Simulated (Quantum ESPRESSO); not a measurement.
Field gradients of GaBO$_{3}$ from the PAW reconstruction of the field gradient on a scalar-relativistic PBE ground state (a modified build of Quantum ESPRESSO, JTH datasets). The input of pw.x:

```
&CONTROL
  calculation = 'scf'
  prefix = 'x'
  pseudo_dir = './pseudo'
  outdir = './out'
  tprnfor = .true.
/
&SYSTEM
  ibrav = 0
  nat = 10
  ntyp = 3
  ecutwfc = 45
  ecutrho = 180
  occupations = 'fixed'
  nbnd = 38
/
&ELECTRONS
  conv_thr = 1e-11
/
ATOMIC_SPECIES
Ga 69.723 Ga.GGA_PBE-JTH.UPF
B 10.810 B.GGA_PBE-JTH.UPF
O 15.999 O.GGA_PBE-JTH.UPF
CELL_PARAMETERS angstrom
    2.288179996349     1.321081336846     4.737933000000
   -2.288179996349     1.321081336846     4.737933000000
   -0.000000000000    -2.642162673693     4.737933000000
ATOMIC_POSITIONS crystal
Ga     0.500000000000     0.500000000000     0.500000000000
Ga     0.000000000000     0.000000000000     0.000000000000
B      0.250000000000     0.250000000000     0.250000000000
B      0.750000000000     0.750000000000     0.750000000000
O      0.948892000000     0.551108000000     0.250000000000
O      0.051108000000     0.448892000000     0.750000000000
O      0.250000000000     0.948892000000     0.551108000000
O      0.750000000000     0.051108000000     0.448892000000
O      0.551108000000     0.250000000000     0.948892000000
O      0.448892000000     0.750000000000     0.051108000000
K_POINTS automatic
6 6 6 0 0 0
```
The cell comes from the Materials Project (a computed structure). It is GaBO3 in R-3c; whether this form has been observed was not checked. Stability against distortions was not tested.

Vzz is the sum of three terms, each taken along its main axis: the smooth valence density, the ions (nucleus and frozen core) with the augmentation charges of all other spheres, and the all-electron minus smooth density in the atom's own sphere. The split hangs on the datasets.  Cores are frozen. Against all-electron runs on small test molecules, this scheme's |Vzz| missed by −8 % on Ga, +19 % on B, −2 to +6 % on O.

```json
[
 {"site": "Ga (atoms 1, 2)", "smooth valence density": "-0.005", "ions and other spheres": "0.000", "own sphere": "…", "Vzz (a.u.)": "…"},
 {"site": "B (atoms 3, 4)", "smooth valence density": "1.022", "ions and other spheres": "-0.832", "own sphere": "…", "Vzz (a.u.)": "…"},
 {"site": "O (atoms 5, 6, 7, 8, 9, 10)", "smooth valence density": "0.043", "ions and other spheres": "-0.272", "own sphere": "…", "Vzz (a.u.)": "…"}
]
```

Question: Some entries are withheld; supply them.

Answer: 
- Ga (atoms 1, 2), own sphere: -0.136
- Ga (atoms 1, 2), Vzz (a.u.): -0.141
- B (atoms 3, 4), own sphere: 0.159
- B (atoms 3, 4), Vzz (a.u.): 0.349
- O (atoms 5, 6, 7, 8, 9, 10), own sphere: -0.725
- O (atoms 5, 6, 7, 8, 9, 10), Vzz (a.u.): -0.954
